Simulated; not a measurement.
# CmTlTe2 in the NaFeO2-type structure

The computed numbers are results of LDA, scalar-relativistic (collinear spin) in a plane-wave PAW code at 420 eV, Γ-centred 8×8×8 mesh, 0.05 eV Gaussian smearing. The datasets are the program's generated set soft_2.

```
Tl Cm Te
1.0
     2.24544    1.29641    8.07851
    -2.24544    1.29641    8.07851
     0.00000   -2.59281    8.07851
Tl Cm Te
1 1 2
Direct
  0.50000 0.50000 0.50000
  0.00000 0.00000 0.00000
  0.26174 0.26174 0.26174
  0.73826 0.73826 0.73826
```

The structure was built from a prototype; whether the compound forms in it isn't claimed.

Magnetic state: ferromagnetic, site spin moments Cm 6.71 μB.

The pressure at this geometry is -2.6 GPa.

Q: Which orbitals carry the states at the Fermi level, and how many states are there?

A: The filled and empty bands only just touch, so this is a zero-gap or semimetallic case rather than a good metal. Within 0.1 eV of it: Cm 5f 93 % (shares among the projected shells; no valence p shell of Cm is among them). The Fermi level sits on a steep edge: the density of states is 0.0, 0.0 and 8.8 states/eV per cell at −0.1, 0 and +0.1 eV.

Density of states (tetrahedra, averaged over 0.5 eV; states/eV per cell of 4 atoms; energy in eV from the Fermi level; projections on Löwdin-orthogonalised atomic orbitals, summed over sites):

| E | total | Te 5p | Cm 5f up | Cm 5f down | Tl 6p | Cm 6d up |
| --- | --- | --- | --- | --- | --- | --- |
| -4.60 | 0.2 | 0.1 | 0.0 | 0.0 | 0.0 | 0.0 |
| -4.10 | 2.5 | 1.4 | 0.2 | 0.0 | 0.2 | 0.1 |
| -3.60 | 7.2 | 2.0 | 4.3 | 0.0 | 0.3 | 0.2 |
| -3.10 | 11.9 | 2.0 | 8.6 | 0.0 | 0.5 | 0.2 |
| -2.60 | 5.9 | 3.7 | 0.4 | 0.0 | 0.3 | 0.7 |
| -2.10 | 4.9 | 3.4 | 0.2 | 0.1 | 0.2 | 0.3 |
| -1.60 | 3.9 | 2.7 | 0.2 | 0.2 | 0.1 | 0.2 |
| -1.10 | 1.2 | 0.8 | 0.1 | 0.1 | 0.0 | 0.1 |
| -0.60 | 0.2 | 0.2 | 0.0 | 0.0 | 0.0 | 0.0 |
| -0.10 | 1.8 | 0.0 | 0.0 | 1.6 | 0.0 | 0.0 |
| 0.40 | 12.1 | 0.3 | 0.0 | 11.1 | 0.1 | 0.2 |
| 0.90 | 1.6 | 0.2 | 0.0 | 0.3 | 0.1 | 0.8 |
| 1.40 | 3.3 | 0.3 | 0.0 | 0.1 | 0.9 | 1.0 |
| 1.90 | 4.4 | 0.4 | 0.0 | 0.1 | 1.5 | 0.9 |
| 2.40 | 5.2 | 0.4 | 0.0 | 0.1 | 2.1 | 0.9 |
| 2.90 | 5.6 | 0.7 | 0.0 | 0.0 | 2.1 | 1.6 |
| 3.40 | 2.2 | 0.3 | 0.0 | 0.0 | 0.8 | 0.1 |
| 3.90 | 2.2 | 0.2 | 0.0 | 0.0 | 0.2 | 0.1 |
| 4.40 | 1.7 | 0.3 | 0.0 | 0.0 | 0.1 | 0.4 |
| 4.90 | 3.4 | 0.7 | 0.0 | 0.0 | 0.2 | 0.6 |

Without a U the 5f levels of Cm lie too near the Fermi level, so their share of the states there, and what hangs on it, is overstated. For elements this heavy, spin–orbit coupling would shift levels and gaps; it isn't included here. The run wasn't fully tested for a lower electronic state. Site moments are of spin, integrated over atomic spheres. No antiparallel order was tried.

The run behind this (4 atoms in its input, 2 SCF iterations) needed 91 s of wall time on 4 threads (processor not recorded). The program was a development build.
